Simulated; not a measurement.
An input:

Input:
```yaml
crystal:
  lattice:
    - [7.8537524535, 0.0, 0.0]
    - [0.0, 12.7586643954, 0.0]
    - [-4.6381174175, 0.0, 7.3423009631]
  atoms:
    - { symbol: S, position: [0.6550506402, 0.662272625, 0.3236303377] }
    - { symbol: S, position: [0.3449493598, 0.337727375, 0.6763696623] }
    - { symbol: S, position: [0.3449493598, 0.662272625, 0.1763696623] }
    - { symbol: S, position: [0.6550506402, 0.337727375, 0.8236303377] }
    - { symbol: S, position: [0.8243784847, 0.4221908031, 0.3407123268] }
    - { symbol: S, position: [0.1756215153, 0.5778091969, 0.6592876732] }
    - { symbol: S, position: [0.1756215153, 0.4221908031, 0.1592876732] }
    - { symbol: S, position: [0.8243784847, 0.5778091969, 0.8407123268] }
    - { symbol: S, position: [0.7501211141, 0.5609930427, 0.2010898332] }
    - { symbol: S, position: [0.2498788859, 0.4390069573, 0.7989101668] }
    - { symbol: S, position: [0.2498788859, 0.5609930427, 0.2989101668] }
    - { symbol: S, position: [0.7501211141, 0.4390069573, 0.7010898332] }
    - { symbol: S, position: [0.5904067709, 0.3184986397, 0.1981116653] }
    - { symbol: S, position: [0.4095932291, 0.6815013603, 0.8018883347] }
    - { symbol: S, position: [0.4095932291, 0.3184986397, 0.3018883347] }
    - { symbol: S, position: [0.5904067709, 0.6815013603, 0.6981116653] }
    - { symbol: S, position: [0.0849977232, 0.2149505935, 0.889884354] }
    - { symbol: S, position: [0.9150022768, 0.7850494065, 0.110115646] }
    - { symbol: S, position: [0.9150022768, 0.2149505935, 0.610115646] }
    - { symbol: S, position: [0.0849977232, 0.7850494065, 0.389884354] }
    - { symbol: S, position: [0.2577551283, 0.9739831896, 0.0396338436] }
    - { symbol: S, position: [0.7422448717, 0.0260168104, 0.9603661564] }
    - { symbol: S, position: [0.7422448717, 0.9739831896, 0.4603661564] }
    - { symbol: S, position: [0.2577551283, 0.0260168104, 0.5396338436] }
    - { symbol: S, position: [0.322833561, 0.114898021, 0.968880226] }
    - { symbol: S, position: [0.677166439, 0.885101979, 0.031119774] }
    - { symbol: S, position: [0.677166439, 0.114898021, 0.531119774] }
    - { symbol: S, position: [0.322833561, 0.885101979, 0.468880226] }
    - { symbol: S, position: [0.1551290866, 0.8732514903, 0.8236128809] }
    - { symbol: S, position: [0.8448709134, 0.1267485097, 0.1763871191] }
    - { symbol: S, position: [0.8448709134, 0.8732514903, 0.6763871191] }
    - { symbol: S, position: [0.1551290866, 0.1267485097, 0.3236128809] }
kpoints:
  mp_grid: { grid: [4, 3, 4] }
basis: { xc_grid: 2 }
hamiltonian:
  xc: lda
  pseudopotentials: { kind: paw }
scf:
  occupations: { method: gaussian, width: 0.01 }
relax:
  f_tol: 0.01
  max_steps: 60
  cell: { stress_tol: 0.008 }
output: { eigenvalues: true }
```

Q: How many symmetry operations and irreducible k-points will the run report?

A: 4 operations, 20 of 48 k-points.

Q: With a cutoff of 420 eV, how many plane waves at Γ?

A: 14351.

It took roughly 40 core-minutes on shared server cores.

Space group P2/c. The first step of the workflow began from a Materials Project structure, measured or hypothetical; the Crystallography Open Database files this formula in space group No. 13, but the cells were not matched. It is not the phase usual at ambient conditions (space group No. 70). Symmetry was held in the LDA relaxation; its stability against distortions is not shown here. A crystal of weakly bound molecules computed without a dispersion correction: the cell and the soft elastic constants depend strongly on that.

Potentials: the later of the program's two PAW sets.

The program is a plane-wave DFT code.
